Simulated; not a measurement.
K2LiGaF6:
```cif
data_F24Ga4K8Li4
_chemical_formula_sum 'K8 Li4 Ga4 F24'
_space_group_name_H-M_alt 'Fm-3m'
_space_group_IT_number 225
_space_group_name_Hall '-F 4 2 3'
_cell_length_a 7.95036
_cell_length_b 7.95036
_cell_length_c 7.95036
_cell_angle_alpha 90.000
_cell_angle_beta 90.000
_cell_angle_gamma 90.000
loop_
_atom_site_label
_atom_site_type_symbol
_atom_site_symmetry_multiplicity
_atom_site_Wyckoff_symbol
_atom_site_fract_x
_atom_site_fract_y
_atom_site_fract_z
_atom_site_occupancy
K1 K 8 c 0.25000 0.25000 0.25000 1
Li1 Li 4 b 0.50000 0.50000 0.50000 1
Ga1 Ga 4 a 0.00000 0.00000 0.00000 1
F1 F 24 e 0.00000 0.00000 0.23988 1
```
(The calculation used a cell of 10 atoms; values per cell refer to that cell.)

This is the PBEsol-relaxed structure.

Q: All from DFT-PBEsol with PAW potentials, unless another level is named. Predict the electronic dielectric constant ε∞ (DFPT).

A: 2.21.

Q: And the Born charges (a third of the trace)?

A: K +1.19, Li +1.21, Ga +2.82, F -1.07 e.

The workflow started from a Materials Project entry (that database holds measured and hypothetical structures alike); the Crystallography Open Database copy checked does not list it. Whether it is the stable phase at ambient conditions was not checked. Symmetry was held in the PBEsol relaxation; whether a distortion lowers the energy is not shown. Spin–orbit coupling is left out wherever it is not named.

Potentials: the later of the program's two PAW sets.
